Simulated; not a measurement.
### Question
Each is relaxed and computed with plane-wave PAW PBE. Which is the only metal?
A. SnGe, Pmma (Ge on 2e, Ge on 2f, Sn on 2e, Sn on 2f)
B. SiGe, Pmma (Si on 2e, Si on 2f, Ge on 2e, Ge on 2f)
C. SnS2, P6_3/mmc (Sn on 2c, S on 4f)
D. GeS, P4/nmm (Ge on 2c, S on 2a)

### Answer
A, SnGe, Pmma (Ge on 2e, Ge on 2f, Sn on 2e, Sn on 2f). SnGe: metal; SiGe: gap 0.37 eV (indirect); GeS: gap 0.53 eV (indirect); SnS2: gap 0.62 eV (indirect). Constructed cells (a structure type filled with these elements, in neither database checked): GeS, P4/nmm (Ge on 2c, S on 2a); SnS2, P6_3/mmc (Sn on 2c, S on 4f). Typed or built starts, not in the databases checked: SnGe, Pmma (Ge on 2e, Ge on 2f, Sn on 2e, Sn on 2f); SiGe, Pmma (Si on 2e, Si on 2f, Ge on 2e, Ge on 2f). Not the usual ambient phase: SnS2, P6_3/mmc (Sn on 2c, S on 4f). Weakly bound layers, chains or molecules computed without a dispersion correction, so cells and soft constants are ill determined: GeS, P4/nmm (Ge on 2c, S on 2a); SnS2, P6_3/mmc (Sn on 2c, S on 4f). All cells were relaxed under the symmetry of their starts (and spin orders); stability against distortions was not tested throughout. Scalar-relativistic: spin–orbit coupling is off unless named, which matters more the heavier the elements.

Potentials: the later of the program's two PAW sets.
